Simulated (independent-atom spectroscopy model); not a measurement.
# X-ray reflectivity of CdTe / LiF / TiO₂ / Cr / GaAs

Model calculation of the specular X-ray reflectivity by Parratt recursion with Névot-Croce roughness and Henke factors; no beam divergence or background; θ is the grazing angle of incidence, not 2θ. Photon energy 6930.3 eV; layers from the top.

```
layer  density (g/cm³)  thickness (nm)  roughness of its top (nm)
 CdTe             5.19            28.1                       0.35
  LiF              2.4            5.66                       0.76
 TiO₂             4.01            22.5                       0.64
   Cr             6.79            2.63                       0.16
 GaAs             5.32       substrate                       0.26
```

(θ (°), log₁₀ R): (0.070, -0.03), (0.090, -0.03), (0.110, -0.04), (0.130, -0.05), (0.150, -0.06), (0.170, -0.07), (0.190, -0.08), (0.210, -0.10), (0.230, -0.11), (0.250, -0.13), (0.270, -0.15), (0.290, -0.19), (0.310, -0.24), (0.330, -0.31), (0.350, -0.42), (0.370, -0.64), (0.390, -0.96), (0.410, -1.22), (0.430, -0.97), (0.450, -1.03), (0.470, -1.40), (0.490, -1.70), (0.510, -1.84), (0.530, -2.02), (0.550, -1.60), (0.570, -1.42), (0.590, -1.62), (0.610, -2.28), (0.630, -2.47), (0.650, -2.16), (0.670, -2.38), (0.690, -2.40), (0.710, -2.00), (0.730, -1.94), (0.750, -2.31), (0.770, -3.40), (0.790, -2.58), (0.810, -2.34), (0.830, -2.66), (0.850, -3.21), (0.870, -2.56), (0.890, -2.38), (0.910, -2.66), (0.930, -3.58), (0.950, -2.91), (0.970, -2.59), (0.990, -2.79), (1.010, -3.95), (1.030, -3.20), (1.050, -2.70)

The reflectivity stays below one half from 0.33° on. Away from its ends the grid shows 8 minima deeper than 0.02 in log₁₀ R, and log₁₀ R is -2.7 at 1.05°.
